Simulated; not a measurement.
ZrSeS:
Space group P3m1 (No. 156); a = 3.647 Å, b = 3.647 Å, c = 5.816 Å, α = 90.00°, β = 90.00°, γ = 120.00°

```csv
atom,site,symmetry,x,y,z
Zr,1a,3m.,0.0000,0.0000,0.0133
Se,1c,3m.,0.6667,0.3333,0.7330
S,1b,3m.,0.3333,0.6667,0.2536
```

Relaxed with LDA.

Question: Decompose the optical modes at the zone centre into irreducible representations, and say which are infrared and Raman allowed.

Answer: Point group 3m: Γ_opt = 2A1 + 2E. Infrared: A1, E. Raman: A1, E.

Question: Assign frequencies (DFPT, plane-wave PAW LDA; without the LO–TO term).

Answer: E 119, E 226, A1 234, A1 311 cm⁻¹.

The first step of the workflow began from a Materials Project structure, measured or hypothetical; the Crystallography Open Database copy checked does not list it. With Se and S taken as one species the cell has the higher symmetry P-3m1, so it may be an ordered model of a mixed-site phase. Whether it is the stable phase at ambient conditions was not checked. The cell was relaxed with LDA under the symmetry of its start; whether a distortion lowers the energy is not shown. No spin polarisation was allowed. A crystal of weakly bound layers computed without a dispersion correction: the cell and the soft elastic constants depend strongly on that.

Potentials: the later of the program's two PAW sets.
